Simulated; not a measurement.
Relaxed ZrSiO$_{4}$ (zircon type, space group I4_1/amd):

```xyz
12
Lattice="-3.3387 3.3387 3.0117 3.3387 -3.3387 3.0117 3.3387 3.3387 -3.0117" Properties=species:S:1:pos:R:3 pbc="T T T"
O      3.3387     2.1117    -1.0863
O      3.3387     1.2271     2.5921
O      3.3387    -1.2271     2.5921
O      0.0000     1.2271     1.9255
O      1.2271     0.0000     4.0980
O      4.5658     0.0000     0.4196
O      2.1117     0.0000     0.4196
O      2.1117     3.3387     1.0863
Si     3.3387     3.3387     0.0000
Si     3.3387     0.0000     1.5059
Zr     0.0000     3.3387     1.5059
Zr     0.0000     0.0000     0.0000
```

A phonon eigenvector at Γ is frozen into this cell: atom i moves by Q times the vector below, so Q is the largest atomic displacement, in Å. The cell is held.

```json
[
 {"atom": "O1", "x": "-1.000", "y": "0.000", "z": "0.000"},
 {"atom": "O2", "x": "-1.000", "y": "0.000", "z": "0.000"},
 {"atom": "O3", "x": "1.000", "y": "0.000", "z": "0.000"},
 {"atom": "O4", "x": "1.000", "y": "0.000", "z": "0.000"},
 {"atom": "O5", "x": "0.000", "y": "-1.000", "z": "0.000"},
 {"atom": "O6", "x": "0.000", "y": "1.000", "z": "0.000"},
 {"atom": "O7", "x": "0.000", "y": "-1.000", "z": "0.000"},
 {"atom": "O8", "x": "0.000", "y": "1.000", "z": "0.000"}
]
```

Atoms not listed stay in place.

Method: PBE (plane waves to 420 eV, PAW, scalar-relativistic). k mesh 6×6×6 (Γ-centred), Fermi-Dirac smearing 0.05 eV. The energy includes the smearing's −TS. Stress and pressure are positive under compression. ZrSiO4 is run without spin polarisation. ZrSiO4 was relaxed with its symmetry unable to fall. The zero of ΔE is the undisplaced structure.

```tsv
Q (Å)	ΔE (meV/cell)	−dE/dQ from forces (eV/Å)	P (GPa)
-0.280	524	4.906	-5.31
-0.233	329	3.502	-3.81
-0.187	192	2.411	-2.50
-0.140	100	1.577	-1.43
-0.093	42	0.940	-0.64
-0.047	10	0.436	-0.16
0.000	0	0.000	0.00
0.047	10	-0.436	-0.16
0.093	42	-0.940	-0.64
0.140	100	-1.577	-1.43
0.187	192	-2.411	-2.50
0.233	329	-3.502	-3.81
0.280	524	-4.906	-5.31
```

Summary:

| Item | Value |
|---|---|
| Energy at Q = 0.280 Å | 524 meV/cell |
| Space group of the distorted cell | I-42d (No. 122), lowered from I4_1/amd |
| Symmetry of the curve | even: the same for both signs |
| Shape of the curve | a single well with its minimum at or next to zero displacement |
| Harmonic wavenumber from the curvature (finite differences) | 139 cm⁻¹ |
| Wavenumber by perturbation theory (DFPT, on another k mesh) | 139 cm⁻¹ |

The 13 points together took around 120 core-seconds (rough).

(For displaced atoms, the force is minus the slope of the energy, and its curvature is a force constant, which sets phonon frequencies.)
